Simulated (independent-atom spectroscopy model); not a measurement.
**X-ray reflectivity of Au / LiF / Si / SiO₂ / SiC**

Model calculation of the specular X-ray reflectivity by Parratt recursion with Névot-Croce roughness and Henke factors; no beam divergence or background; θ is the grazing angle of incidence, not 2θ. Photon energy 8047.8 eV; layers from the top.

| layer | density (g/cm³) | thickness (nm) | roughness of its top (nm) |
| --- | --- | --- | --- |
| Au | 17.53 | 26.6 | 0.54 |
| LiF | 2.59 | 8.77 | 0.85 |
| Si | 2.2 | 8.18 | 0.69 |
| SiO₂ | 2.08 | 33.2 | 0.16 |
| SiC | 3.21 | substrate | 0.28 |

| θ (°) | log₁₀ R |
| --- | --- |
| 0.06 | -0.01 |
| 0.07 | -0.01 |
| 0.08 | -0.01 |
| 0.09 | -0.02 |
| 0.1 | -0.02 |
| 0.11 | -0.02 |
| 0.12 | -0.02 |
| 0.13 | -0.02 |
| 0.14 | -0.03 |
| 0.15 | -0.03 |
| 0.16 | -0.03 |
| 0.17 | -0.03 |
| 0.18 | -0.03 |
| 0.19 | -0.04 |
| 0.2 | -0.04 |
| 0.21 | -0.04 |
| 0.22 | -0.04 |
| 0.23 | -0.04 |
| 0.24 | -0.05 |
| 0.25 | -0.05 |
| 0.26 | -0.05 |
| 0.27 | -0.05 |
| 0.28 | -0.06 |
| 0.29 | -0.06 |
| 0.3 | -0.06 |
| 0.31 | -0.07 |
| 0.32 | -0.07 |
| 0.33 | -0.07 |
| 0.34 | -0.08 |
| 0.35 | -0.08 |
| 0.36 | -0.09 |
| 0.37 | -0.09 |
| 0.38 | -0.09 |
| 0.39 | -0.10 |
| 0.4 | -0.11 |
| 0.41 | -0.11 |
| 0.42 | -0.12 |
| 0.43 | -0.13 |
| 0.44 | -0.14 |
| 0.45 | -0.15 |

Away from its ends the grid shows no minima deeper than 0.02 in log₁₀ R, and log₁₀ R is -0.1 at 0.45°.
